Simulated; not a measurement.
CaCrF6, a strained cell with displaced atoms

```yaml
crystal:
  lattice:
    - [2.72531, 4.90775, 0.01002]
    - [-2.64376, 4.86067, -0.00004]
    - [-0.01829, -3.25105, 4.72996]
  atoms:
    - { symbol: Cr, position: [0.99307, 0.99055, 0.00452] }
    - { symbol: Ca, position: [0.50588, 0.49593, 0.51395] }
    - { symbol: F, position: [0.24262, 0.59887, 0.74062] }
    - { symbol: F, position: [0.92214, 0.21252, 0.76741] }
    - { symbol: F, position: [0.61465, 0.89631, 0.73603] }
    - { symbol: F, position: [0.80207, 0.36276, 0.22084] }
    - { symbol: F, position: [0.07653, 0.77464, 0.22393] }
    - { symbol: F, position: [0.35656, 0.07967, 0.22430] }
```

Method: PBE, with U_eff = 3.4 eV on Cr d (all-electron-ortho-atomic projectors), spin-orbit coupling; PAW, plane waves to 420 eV, 4×4×4 (shifted by 0, 0.5, 0.5 steps) mesh, fermi-dirac occupations (width 0.1 eV), atoms fixed.

Magnetic state (reached from a saved solution, and it need not be the lowest): Cr1 along (-0.99, -0.11, 0.10).

(1) Metal or insulator? Give the gap.

(2) How large are the moments?

(3) Which element gives electrons and which takes them?

(4) What is the character of the valence top and the conduction bottom?

Origin: a strained cell with displaced atoms, so it need not be a known compound. Caveats: an odd or shifted mesh can miss the band edges, so this level's true gap may be smaller; atoms or cell far from equilibrium; the SCF threshold is loose for a stress.

Results:

(1) The gap on the k mesh is 0.81 eV; the mesh may miss the band edges, so the true gap of this level can be smaller.

(2) Cr1 2.18 μB of spin moment in Bader basins; net size 2.00 μB a cell.

(3) Bader charges in e: Ca +1.69, Cr +2.23, F -0.69 to -0.59. In the mean Cr gives up most and F takes most.

(4) Within 0.7 eV of the edges, the states project mainly on F p (92 %) below the gap and on Cr d (61 %) and F p (35 %) above it.

Time and hardware: the run behind this (8 atoms in its input) took 2.8 min of wall time on 4 threads (processor not recorded). The program was a development build.
